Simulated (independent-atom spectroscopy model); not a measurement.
Calculated for a thin film: kinematic factor at the mean atomic weight, Rutherford cross section in the laboratory frame with L'Ecuyer screening, area = atoms × cross section. Energy loss, isotope splitting and nuclear resonances are left out, resolution is ideal, and atoms about as light as the ion give no peak. Conditions: 3 MeV ⁷Li ions, scattering angle 160°.

Question: Every element of the compound shows at least one peak. Which elements are present, and in what ratio?

```
energy (keV)  relative intensity
         482                 8.6
        1629                28.1
        2207               100.0
```

In this model the signal per atom, relative to the largest, is 0.0286 for the peak at 482, 0.281 for the peak at 1629, 1.00 for the peak at 2207.

Answer: YScO₃. Assignments: 482 O, 1629 Sc, 2207 Y. Intensity over signal per atom gives O 8.6/0.0286 ≈ 300, Sc 28.1/0.281 ≈ 100, Y 100.0/1.00 ≈ 100, in the ratio 3 : 1 : 1.
